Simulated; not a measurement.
BN (wurtzite, P6_3mc) under volume change, plane-wave PAW r²SCAN, shape and atoms relaxed at each volume.

```csv
V (Å³/atom),E − E(relaxed) (meV/atom),P (GPa),gap on the k-mesh (eV)
5.361,67.3,43.74,5.55
5.538,28.5,27.06,5.62
5.715,6.8,12.59,5.69
5.891,0.0,0.01,5.74
6.068,6.2,-10.93,5.80
6.245,23.6,-20.44,5.84
6.422,50.8,-28.71,5.89
```

Question: What does a third-order Birch–Murnaghan fit give for V₀, B₀ and B′?

Answer: V₀ = 5.89 Å³/atom, B₀ = 390 GPa, B′ = 3.7.

Question: How does the gap respond to pressure near equilibrium?

Answer: dE_g/d ln V ≈ 1.9 eV, so dE_g/dP = −(dE_g/d ln V)/B₀ ≈ -4.8 meV/GPa (for the gap sampled on this mesh).

The cell was relaxed with r²SCAN under the symmetry of its start.

Potentials: the earlier of the program's two PAW sets. The files were generated under PBE; for other functionals the program regenerates the frozen cores, and for LDA and PBEsol the local potential too.
